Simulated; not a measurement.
According to plane-wave PAW PBEsol, MgTiNO in the tetragonal phase (P4/mmm; Ti on 1a, N on 1c, Mg on 1d, O on 1b) relaxes to a = 2.956 Å, c = 4.310 Å. Ti has 6 nearest neighbours from 2.09 Å (octahedral); N has 6 nearest neighbours from 2.09 Å (octahedral); Mg has 6 nearest neighbours from 2.09 Å (octahedral); O has 6 nearest neighbours from 2.09 Å (octahedral). Its formation energy from the elements is -2.11 eV/atom, with no fitted shifts.

Electronic character: metallic (no gap). The magnetic state found is non-magnetic (starting moments vanished).

An equation-of-state fit gives a bulk modulus of 214 GPa. The relaxed-ion elastic constants in GPa are C11 = 456, C12 = 128, C13 = 116, C33 = 346, C44 = 161, C66 = 182. The elastic constants imply a Debye temperature near 927 K. The highest mode at Γ lies at 547 cm⁻¹.

The start of the workflow was typed in or built on a structure type; neither database checked (COD, Materials Project) lists it. Its standing as an ambient phase is unchecked. Symmetry was held in the PBEsol relaxation; whether a distortion lowers the energy is not shown. The workflow began spin-polarised and lost its moments. The compound may be a true metal, but semilocal functionals without U, or a wrong spin order, can also close a gap. As this level gives no gap, shear constants depend on the k-mesh and smearing (Fermi–Dirac, 0.1 eV here). As this level gives no gap, phonon frequencies hold no LO–TO term and depend on the k-mesh and smearing (Fermi–Dirac, 0.1 eV here). On the denser mesh and wider smearing of the elastic run this cell carries a stress of 0.4 GPa. The references are the lowest solids computed at this level, not always the standard phases (solids in place of the gases).

Potentials: the earlier of the program's two PAW sets. The files were generated under PBE; for other functionals the program regenerates the frozen cores, and for LDA and PBEsol the local potential too.
